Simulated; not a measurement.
Frozen-phonon scan for TaC (rock salt)

Starting cell, TaC (rock salt):

```
TaC
1.0
    0.00000     4.47586     4.47586
    2.23793     2.23793     4.47586
    2.23793     2.23793     0.00000
C Ta
2 2
Direct
  0.00000   0.00000   0.00000
  0.50000   0.00000   0.00000
  0.00000   0.50000   0.50000
  0.50000   0.50000   0.50000
```

A phonon eigenvector at X = (0.5, 0.5, 0.0) is frozen into this cell: atom i moves by Q times the vector below, so Q is the largest atomic displacement, in Å. The cell is held. (q is in reciprocal vectors of the primitive cell; the cell shown is doubled to hold the pattern.)

```json
[
 {"atom": "C1", "x": "0.000", "y": "0.000", "z": "0.266"},
 {"atom": "C2", "x": "0.000", "y": "0.000", "z": "-0.266"},
 {"atom": "Ta3", "x": "0.000", "y": "0.000", "z": "1.000"},
 {"atom": "Ta4", "x": "0.000", "y": "0.000", "z": "-1.000"}
]
```

The numbers are results of PBE (plane waves to 420 eV, PAW, scalar-relativistic), not measurements. k mesh 18×18×18 (Γ-centred), Fermi-Dirac smearing 0.05 eV. The energy includes the smearing's −TS. Stress and pressure are positive under compression. With partly filled bands, energies and forces of such displacements shift with the k mesh and the smearing. Spin-orbit coupling is left out, though Ta is heavy. TaC is run without spin polarisation. TaC was relaxed with its symmetry unable to fall. The zero of ΔE is the undisplaced structure.

```csv
Q (Å),ΔE (meV/cell),−dE/dQ from forces (eV/Å),P (GPa)
-0.100,201,4.128,2.2
-0.083,138,3.381,1.5
-0.067,88,2.662,1.0
-0.050,49,1.975,0.5
-0.033,22,1.308,0.2
-0.017,5,0.652,0.0
0.000,0,0.000,0.0
0.017,5,-0.652,0.0
0.033,22,-1.308,0.2
0.050,49,-1.975,0.5
0.067,88,-2.662,1.0
0.083,138,-3.381,1.5
0.100,201,-4.128,2.2
```

Derived quantities:

The energy at Q = 0.100 Å is 201 meV/cell. Space group of the distorted cell: P4/nmm (No. 129), lowered from Fm-3m. Symmetry of the curve: even: the same for both signs. Shape of the curve: a single well with its minimum at or next to zero displacement. Harmonic wavenumber from the curvature (finite differences): 171 cm⁻¹. Wavenumber by perturbation theory (DFPT, on another k mesh): 171 cm⁻¹.

(For displaced atoms, the force is minus the slope of the energy, and its curvature is a force constant, which sets phonon frequencies.)
